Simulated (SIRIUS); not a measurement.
Set-up for a self-consistent single point of ZnS (P6_3mc, 8 atoms in the cell; from Materials Project mp-10281, changed as shown).

```xyz
8
Lattice="3.8851 0.0000 0.0000 -1.9426 3.3646 0.0000 0.0000 0.0000 12.7017" Properties=species:S:1:pos:R:3 pbc="T T T"
Zn     1.9426     1.1215     9.5253
Zn     0.0000     2.2431     3.1745
Zn     0.0000     0.0000     6.3508
Zn     0.0000     0.0000     0.0000
S      1.9426     1.1215    11.9107
S      0.0000     2.2431     5.5599
S      0.0000     0.0000     8.7304
S      0.0000     0.0000     2.3795
```

Level of theory: PBE, GBRV PBE ultrasoft pseudopotentials (plane waves; SIRIUS 7.12.0).

SIRIUS settings:

- parameters.ngridk = 12 12 4
- parameters.xc_functionals = [XC_GGA_X_PBE, XC_GGA_C_PBE]
- parameters.gk_cutoff = 6.325 1/bohr
- parameters.pw_cutoff = 14.143 1/bohr
- parameters.smearing = gaussian
- parameters.smearing_width = 0.0001 Ha
- potentials = GBRV PBE ultrasoft pseudopotentials
- parameters.electronic_structure_method = pseudopotential
- parameters.num_bands = 62
- parameters.num_mag_dims = 0
- parameters.num_dft_iter = 100
- parameters.energy_tol = 1e-07 Ha
- parameters.density_tol = 1e-06
- mixer.type = anderson
- mixer.beta = 0.3
- mixer.use_hartree = true

Results:

```
Quantity                                                  Result
------------------------------------------------  --------------
Number of valence electrons                                  104
Number of bands                                               62
Number of k-points after the program's reduction              57
Number of plane waves (most at a k-point)                   4836
Number of SCF iterations                                      17
FFT grid                                           36 × 36 × 120
Free energy E − TS                                -26436.8546 eV
Gap on the k-point mesh                                  1.92 eV
Pressure                                               -1.75 GPa
Largest force (vector length)                         0.007 eV/Å
```

Forces (eV/Å):
```json
[
 {"atom": "Zn1", "Fx": "0.000", "Fy": "0.000", "Fz": "0.007"},
 {"atom": "Zn2", "Fx": "0.000", "Fy": "0.000", "Fz": "0.007"},
 {"atom": "Zn3", "Fx": "0.000", "Fy": "0.000", "Fz": "0.001"},
 {"atom": "Zn4", "Fx": "0.000", "Fy": "0.000", "Fz": "0.001"},
 {"atom": "S5", "Fx": "0.000", "Fy": "0.000", "Fz": "-0.006"},
 {"atom": "S6", "Fx": "0.000", "Fy": "0.000", "Fz": "-0.006"},
 {"atom": "S7", "Fx": "0.000", "Fy": "0.000", "Fz": "0.000"},
 {"atom": "S8", "Fx": "0.000", "Fy": "0.000", "Fz": "0.000"}
]
```

Stress (GPa, positive for compression):
```
-1.77   0.00   0.00
 0.00  -1.77   0.00
 0.00   0.00  -1.72
```

The gap is read on the k-point mesh of the run and can differ from the gap over the whole zone at this level.

For comparison: a first run was changed to give this one (lattice scaled by 1.02), and from it to this one the free energy goes down by 1.7 meV/atom, the pressure goes from 2.41 to -1.75 GPa, the largest force goes from 0.012 to 0.007 eV/Å and the gap on the mesh goes from 2.181 to 1.922 eV.

The structure comes from a collection of computed structures, made at another level of theory; the collection holds predicted forms beside known ones.

Cost on one core: roughly 10 core-minutes.
